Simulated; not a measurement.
A starting guess for RbBr:

```yaml
crystal:
  lattice:
    - [0.00000, 3.43840, 3.43840]
    - [3.43840, 0.00000, 3.43840]
    - [3.43840, 3.43840, 0.00000]
  atoms:
    - { symbol: Rb, position: [0.00000, 0.00000, 0.00000] }
    - { symbol: Br, position: [0.50000, 0.50000, 0.50000] }
```

**Question.** What pressure does PBE (plane waves, PAW) find here?

**Answer.** 0.8 GPa.

**Question.** Cell and atoms are relaxed under the start's symmetry. What changes?

**Answer.** The volume grows by 5.9 % and the energy changes by -6 meV/atom; space group Fm-3m. Structure at the end of this first relaxation, on a coarse k-mesh:
```yaml
crystal:
  lattice:
    - [0.00000, 3.50463, 3.50463]
    - [3.50463, 0.00000, 3.50463]
    - [3.50463, 3.50463, 0.00000]
  atoms:
    - { symbol: Rb, position: [0.00000, 0.00000, 0.00000] }
    - { symbol: Br, position: [0.50000, 0.50000, 0.50000] }
```

The cell was relaxed with PBE under the symmetry of its start.

Potentials: the later of the program's two PAW sets.
